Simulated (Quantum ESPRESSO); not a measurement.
```
Ba2BrClH2
1.0
    4.50177     0.00000     0.00000
    0.00000     4.50177     0.00000
    0.00000     0.00000     7.42703
Ba H Br Cl
2 2 1 1
Direct
  0.00000   0.50000   0.80289
  0.50000   0.00000   0.20148
  0.50000   0.50000   0.00074
  0.00000   0.00000   0.00074
  0.50000   0.00000   0.65326
  0.00000   0.50000   0.34089
```
The cell was made here from a computed Materials Project entry: one of 2 Cl replaced by Br, cell and atoms relaxed (PBE without dispersion, pw.x of a modified build of Quantum ESPRESSO, symmetry kept). The parent is BaHCl in P4/nmm; whether this form has been observed was not checked. The swapped cell is a model, not a known phase. Stability against distortions was not tested.

A lattice sum over point charges, one formal value an element (Ba +2, H -1, Cl -1, Br -1), with no Sternheimer factor, costs far less than a self-consistent run. Taken along the main axis of each site's self-consistent tensor, it gives:

```csv
site,"V along that axis, point charges (a.u.)"
Ba1 (atom 1),0.001
Ba2 (atom 2),0.001
Br (atom 5),-0.004
Cl (atom 6),-0.006
```

Task: How do the values of PBE PAW (JTH datasets; density from pw.x of Quantum ESPRESSO, gradients reconstructed from it by a script) compare?

Result: 
```
site  Vzz, PAW (a.u.)  PAW over point charges
----  ---------------  ----------------------
Ba1             0.265                       –
Ba2             0.095                       –
Br             -0.107                      26
Cl             -0.076                      13
```
  Cores are frozen. Against all-electron runs on small test molecules, this scheme's |Vzz| missed by −5 % on Br, −3 to −9 % on Cl. Ba had no test against all-electron runs. Spin–orbit coupling is left out, a limit on Ba.
